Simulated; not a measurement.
Input file for the unnamed code:

Unnamed-code input:
```yaml
crystal:
  lattice:
    - [0.0012548135, 8.1944689483, 0.0]
    - [7.093460204, 0.0, 0.0]
    - [-1.1991227687, -2.0838777864, -13.5192935408]
  atoms:
    - { symbol: Mg, position: [0.626560849, 0.7504897976, 0.9988067199] }
    - { symbol: Mg, position: [0.373439151, 0.2495102024, 0.0011932801] }
    - { symbol: Mg, position: [0.8016491928, 0.8687484166, 0.7058729821] }
    - { symbol: Mg, position: [0.1983508072, 0.1312515834, 0.2941270179] }
    - { symbol: In, position: [0.1240459538, 0.7607941052, 0.9999821972] }
    - { symbol: In, position: [0.8759540462, 0.2392058948, 0.0000178028] }
    - { symbol: In, position: [0.3011135039, 0.8615200058, 0.7076111716] }
    - { symbol: In, position: [0.6988864961, 0.1384799942, 0.2923888284] }
    - { symbol: In, position: [0.5567377651, 0.3711904143, 0.7091673087] }
    - { symbol: In, position: [0.4432622349, 0.6288095857, 0.2908326913] }
    - { symbol: In, position: [0.0474561271, 0.3714339929, 0.7053064533] }
    - { symbol: In, position: [0.9525438729, 0.6285660071, 0.2946935467] }
    - { symbol: Se, position: [0.7176667003, 0.8129862983, 0.3732273326] }
    - { symbol: Se, position: [0.2823332997, 0.1870137017, 0.6267726674] }
    - { symbol: Se, position: [0.8456999147, 0.8947974077, 0.8941008277] }
    - { symbol: Se, position: [0.1543000853, 0.1052025923, 0.1058991723] }
    - { symbol: Se, position: [0.219715605, 0.8141172619, 0.3745271408] }
    - { symbol: Se, position: [0.780284395, 0.1858827381, 0.6254728592] }
    - { symbol: Se, position: [0.3531282654, 0.9008484636, 0.8967375935] }
    - { symbol: Se, position: [0.6468717346, 0.0991515364, 0.1032624065] }
    - { symbol: Se, position: [0.467114981, 0.3116208171, 0.3735474246] }
    - { symbol: Se, position: [0.532885019, 0.6883791829, 0.6264525754] }
    - { symbol: Se, position: [0.5983892992, 0.3985703581, 0.8986524372] }
    - { symbol: Se, position: [0.4016107008, 0.6014296419, 0.1013475628] }
    - { symbol: Se, position: [0.9712645685, 0.3099829732, 0.3752533999] }
    - { symbol: Se, position: [0.0287354315, 0.6900170268, 0.6247466001] }
    - { symbol: Se, position: [0.1009269978, 0.4011277646, 0.8960931336] }
    - { symbol: Se, position: [0.8990730022, 0.5988722354, 0.1039068664] }
kpoints:
  mp_grid: { grid: [4, 4, 2] }
hamiltonian:
  xc: r2scan
  pseudopotentials: { kind: paw }
scf:
  occupations: { method: gaussian, width: 0.01 }
relax:
  f_tol: 0.01
  max_steps: 60
  cell: { stress_tol: 0.008 }
output: { eigenvalues: true }
```

Output (shortened):

```
Relaxation: its limit of steps is 60 (relax.max_steps)
Pseudopotentials: kind: paw
Pseudopotential: Mg, paw, valence charge 10
Pseudopotential: In, paw, valence charge 13
Pseudopotential: Se, paw, valence charge 16
Functional definition: r2SCAN
Crystal: 28 atoms, lattice volume = 785.838 Å³
Basis set: ecut = 500 eV, 19891 PW (Γ), exchange–correlation on 240×216×432 points (64 copies of the dense FFT grid, shifted against one another)
Bands: 240, of which v1, the nominal top of the filled ones, is band 200 counted from 1 (199 counted from 0)
Symmetry: 2 space group operations
Space group: P-1 (ITA 2), of the structure as read, at distance tolerance 9.2e-5 Å
k-points: 20 of 32
PAW frozen core: Mg, regenerated for the run's functional
PAW frozen core: In, regenerated for the run's functional
PAW frozen core: Se, regenerated for the run's functional
Initial wavefunctions: pseudopotential atomic-orbital guess
Eigensolver: davidson
Functional: x = r2scan, c = r2scan; τ floored in thin density (d = 2e-4 eV/Å³)
all-band conjugate gradients solve this SCF's bands
SCF 1 converged in 8 iterations: F = -140276.379944 eV  dr2 = 5.20e-8
relax step   1: F+E_penalty+E_count = -140276.37994391 eV  Δ(F+E_penalty+E_count) = +0.000e0 eV  max|allowed force component| = 1.200e-2 eV/Å  Δτ_max = 0.0000 Å  P = +0.002 GPa  Ω = 785.838 Å³  (8 SCF iters, dr2 threshold 1.00e-7 eV, accepted)
density extrapolation: transplant  |δρ|_rms = 3.502e-2 e/Å³  SAD shift = 2.379e-2 e/Å³
Crystal: 28 atoms, lattice volume = 786.184 Å³
Basis set: ecut = 500 eV, 19903 PW (Γ), exchange–correlation on 240×216×432 points (64 copies of the dense FFT grid, shifted against one another)
Initial density: handed on by an earlier stage of this run
Initial wavefunctions: those handed on with the density
SCF 2 converged in 7 iterations: F = -140276.380093 eV  dr2 = 4.34e-9
relax step   2: F+E_penalty+E_count = -140276.38009260 eV  Δ(F+E_penalty+E_count) = -1.487e-4 eV  max|allowed force component| = 1.365e-2 eV/Å  Δτ_max = 0.0059 Å  P = +0.006 GPa  Ω = 786.184 Å³  energy of the carried Pulay correction = -2.372e-5 eV  (7 SCF …
density extrapolation: transplant  |δρ|_rms = 3.501e-2 e/Å³  SAD shift = 9.810e-3 e/Å³
Crystal: 28 atoms, lattice volume = 786.254 Å³
SCF 3 converged in 6 iterations: F = -140276.380187 eV  dr2 = 7.26e-9
relax step   3: F+E_penalty+E_count = -140276.38018692 eV  Δ(F+E_penalty+E_count) = -9.433e-5 eV  max|allowed force component| = 2.160e-3 eV/Å  Δτ_max = 0.0025 Å  P = -0.002 GPa  Ω = 786.254 Å³  energy of the carried Pulay correction = -2.853e-5 eV  (6 SCF …
density extrapolation: transplant  |δρ|_rms = 3.501e-2 e/Å³  SAD shift = 3.852e-3 e/Å³
Crystal: 28 atoms, lattice volume = 786.367 Å³
SCF 4 converged in 7 iterations: F = -140276.380192 eV  dr2 = 9.55e-11
relax step   4: F+E_penalty+E_count = -140276.38019199 eV  Δ(F+E_penalty+E_count) = -5.063e-6 eV  max|allowed force component| = 1.988e-3 eV/Å  Δτ_max = 0.0010 Å  P = -0.001 GPa  Ω = 786.367 Å³  energy of the carried Pulay correction = -3.633e-5 eV  (7 SCF …
Crystal: 28 atoms, lattice volume = 786.367 Å³
Initial wavefunctions: pseudopotential atomic-orbital guess (no wavefunctions were taken with the density)
SCF 5 converged in 5 iterations: F = -140276.380229 eV  dr2 = 6.25e-12
relax step   5: F+E_penalty+E_count = -140276.38022888 eV  Δ(F+E_penalty+E_count) = -3.690e-5 eV  max|allowed force component| = 1.991e-3 eV/Å  Δτ_max = 0.0000 Å  P = -0.001 GPa  Ω = 786.367 Å³  stress off target by 3.77e-3 GPa  SCF on the basis re-selected …
SCF converged after 5 iterations
Stability not checked: this state was not tested for a lower state beside it, because too few of the mixer's solves of this state at the end of the SCF gave a …
Free energy (F): -140276.380229 eV
Harris-Foulkes:  -140276.380229 eV  (|F-HF|=0.00e0)
Internal energy: -140276.380229 eV  (E = F + TS)
E sigma→0 (E₀):  -140276.380229 eV
Fermi energy:    6.322528 eV
--- Per-component energies (eV) ---
  E_band       = -8717.171062
  E_kinetic    = 4151.573520
  E_local      = -61646.013761  (includes V_loc(G=0)·N_el)
  E_nonlocal   = -6195.725379
  E_hartree    = 28454.015630
  E_xc         = -3285.724177
  E_vxc        = -2697.193185  (∫ρ·V_xc dr)
  E_paw        = -65476.848306  (= ΣΔE_a)
  E_vpaw       = 610.955447  (= ΣTr[D̂ρ^β])
  E_aug_tail   = -0.003296  (compensation charges beyond the density's cutoff)
  E_vtau       = 151.204306  (kinetic-family band-sum trace: ∫τ·v_τ [+ j·A + Jᵃ·Aᵃ] dr)
  E_ewald      = -36257.037668
  E_core_change = -20.616790  (= ΣΔE_core)
  E_smearing   =  0.000000  (= −TS)
  E_closure    =  0.000000  (closes the sum)
  Σ components = -140276.380229   (vs F -140276.380229, Δ=0.00e0)
--- Forces (eV/Å), atoms counted from 1 ---
  atom   1  Mg     0.00056877    -0.00042100    -0.00065354
  atom   2  Mg    -0.00056877     0.00042100     0.00065354
  atom   3  Mg    -0.00049589     0.00058879    -0.00041663
  atom   4  Mg     0.00049589    -0.00058879     0.00041663
  atom   5  In     0.00019561    -0.00129871    -0.00088127
  atom   6  In    -0.00019561     0.00129871     0.00088127
  atom   7  In    -0.00122963     0.00146670    -0.00004411
  atom   8  In     0.00122963    -0.00146670     0.00004411
  atom   9  In    -0.00077996    -0.00036535     0.00031276
  atom  10  In     0.00077996     0.00036535    -0.00031276
  atom  11  In    -0.00028660    -0.00020431     0.00009060
  atom  12  In     0.00028660     0.00020431    -0.00009060
  atom  13  Se    -0.00039013    -0.00035282    -0.00042632
  atom  14  Se     0.00039013     0.00035282     0.00042632
  atom  15  Se    -0.00033207    -0.00007839     0.00199120
  atom  16  Se     0.00033207     0.00007839    -0.00199120
  atom  17  Se    -0.00076138    -0.00059257    -0.00021442
  atom  18  Se     0.00076138     0.00059257     0.00021442
  atom  19  Se    -0.00031188    -0.00007704     0.00048430
  atom  20  Se     0.00031188     0.00007704    -0.00048430
  atom  21  Se    -0.00041911     0.00105760     0.00002768
  atom  22  Se     0.00041911    -0.00105760    -0.00002768
  atom  23  Se    -0.00064650    -0.00039079    -0.00016901
  atom  24  Se     0.00064650     0.00039079     0.00016901
  atom  25  Se    -0.00050552     0.00022061     0.00015372
  atom  26  Se     0.00050552    -0.00022061    -0.00015372
  atom  27  Se     0.00019447    -0.00068954     0.00043743
  atom  28  Se    -0.00019447     0.00068954    -0.00043743
  max |Σ_I F_I| component: 0.00e0 eV/Å
--- Stress (GPa, compression-positive) ---
        0.000901       0.000957      -0.000992
        0.000957      -0.003522      -0.000552
       -0.000991      -0.000551      -0.001384
  P = ⅓ Tr σ = -0.0013 GPa (-0.013 kbar)
  The stress holds the Pulay correction. Without it, at fixed plane waves, as pw.x and ABINIT print it: P = -0.0123 GPa
  The stress includes an estimate of the error left by incomplete SCF convergence (largest component 0.0000 GPa).
--- Band table (eV; the first three rows and the last of 20) ---
  k-point 0: bands = ["-72.1607", "-72.1607", "-72.1270", "-72.1270", "-42.0341", "-42.0341", "-42.0336", "-42.0336", "-41.9819", "-41.9819", "-41.9797", "-41.9797", "-41.9621", "-41.9621", "-41.7308", "-41.7308", "-41.7269", "-41.7269", "-41.7149", …
  k-point 1: bands = ["-72.1607", "-72.1607", "-72.1270", "-72.1270", "-42.0341", "-42.0341", "-42.0336", "-42.0336", "-41.9819", "-41.9819", "-41.9797", "-41.9797", "-41.9621", "-41.9621", "-41.7308", "-41.7308", "-41.7269", "-41.7269", "-41.7149", …
  k-point 2: bands = ["-72.1607", "-72.1607", "-72.1270", "-72.1270", "-42.0341", "-42.0341", "-42.0336", "-42.0336", "-41.9819", "-41.9819", "-41.9797", "-41.9797", "-41.9621", "-41.9621", "-41.7308", "-41.7308", "-41.7269", "-41.7269", "-41.7149", …
  k-point 19: bands = ["-72.1607", "-72.1607", "-72.1270", "-72.1270", "-42.0341", "-42.0341", "-42.0336", "-42.0336", "-41.9819", "-41.9819", "-41.9797", "-41.9797", "-41.9621", "-41.9621", "-41.7308", "-41.7308", "-41.7269", "-41.7269", "-41.7149", …
  band table: 240 of 240 bands, residual norms ≤ 1.0e-3 eV
--- Relaxed structure (4 steps of the walk, 4 accepted, 1 SCFs on fresh bases) ---
  F+E_penalty+E_count = -140276.38022888 eV   max|allowed force component| = 1.991e-3 eV/Å   (the final SCF, on the basis selected at the relaxed cell)
to start a new deck from the relaxed geometry:
  cell:  # Å, volume = 786.3674 Å³
    - [0.0024811094507074423, 8.190871499334639, -0.0016120314564369732]
    - [7.094333781947973, 0.0010613970718714534, -0.0018654679998012793]
    - [-1.1960268944918626, -2.080483325272832, -13.531955997209467]
  atoms:
    - { symbol: Mg, position: [0.6260542462272471, 0.7508439083759976, 0.9989525569378501] }
    - { symbol: Mg, position: [0.3739457537727529, 0.2491560916240024, 0.0010474430621496785] }
    - { symbol: Mg, position: [0.8025360022155582, 0.8686009787267037, 0.706247344620317] }
    - { symbol: Mg, position: [0.197463997784442, 0.13139902127329645, 0.2937526553796829] }
    - { symbol: In, position: [0.12384298720357004, 0.7608150164274412, 1.0001111368470381] }
    - { symbol: In, position: [0.8761570127964301, 0.23918498357255874, -0.0001111368470380805] }
    - { symbol: In, position: [0.301866258540577, 0.8612835852701409, 0.7077707291630909] }
    - { symbol: In, position: [0.6981337414594233, 0.13871641472985916, 0.2922292708369089] }
    - { symbol: In, position: [0.5570029419229462, 0.3708994781954957, 0.7094382500145279] }
    - { symbol: In, position: [0.4429970580770539, 0.6291005218045043, 0.29056174998547196] }
    - { symbol: In, position: [0.047733037920346416, 0.3713996387051648, 0.7056460734815355] }
    - { symbol: In, position: [0.9522669620796538, 0.6286003612948353, 0.2943539265184645] }
    - { symbol: Se, position: [0.7172746550601578, 0.8130670495378957, 0.3729381848251864] }
    - { symbol: Se, position: [0.2827253449398426, 0.18693295046210437, 0.6270618151748135] }
    - { symbol: Se, position: [0.8456319069015885, 0.894933631085306, 0.8942182071035212] }
    - { symbol: Se, position: [0.15436809309841165, 0.10506636891469383, 0.10578179289647867] }
    - { symbol: Se, position: [0.21926069279465757, 0.814289171863327, 0.3741967112190285] }
    - { symbol: Se, position: [0.7807393072053426, 0.18571082813667297, 0.6258032887809715] }
    - { symbol: Se, position: [0.3530626577018068, 0.901038184711267, 0.8968080763676839] }
    - { symbol: Se, position: [0.6469373422981932, 0.0989618152887332, 0.10319192363231607] }
    - { symbol: Se, position: [0.4662332607335834, 0.31182572557663707, 0.3732727167125738] }
    - { symbol: Se, position: [0.5337667392664168, 0.688174274423363, 0.6267272832874261] }
    - { symbol: Se, position: [0.5986296843688569, 0.39883463611700387, 0.8987924450225805] }
    - { symbol: Se, position: [0.4013703156311432, 0.6011653638829964, 0.1012075549774194] }
    - { symbol: Se, position: [0.9705851533801085, 0.31012721361171747, 0.375035027447801] }
    - { symbol: Se, position: [0.029414846619891577, 0.6898727863882825, 0.6249649725521991] }
    - { symbol: Se, position: [0.10130236293747966, 0.40147756251315164, 0.8962142562362183] }
    - { symbol: Se, position: [0.8986976370625205, 0.5985224374868483, 0.1037857437637816] }
```

Cost: around 40 core-minutes (rough) on shared cores.

The workflow started from a Materials Project entry (that database holds measured and hypothetical structures alike); the Crystallography Open Database copy checked does not list it. With Mg and In taken as one species the cell has the higher symmetry R-3m, so it may be an ordered model of a mixed-site phase. Whether it is the stable phase at ambient conditions was not checked. The r²SCAN relaxation kept the symmetry of its start; whether a distortion lowers the energy is not shown. A crystal of weakly bound layers computed without a dispersion correction: the cell and the soft elastic constants depend strongly on that. Scalar-relativistic: spin–orbit coupling is off unless named, which matters more the heavier the elements.

Potentials: the later of the program's two PAW sets.

The unnamed code is a plane-wave DFT program.
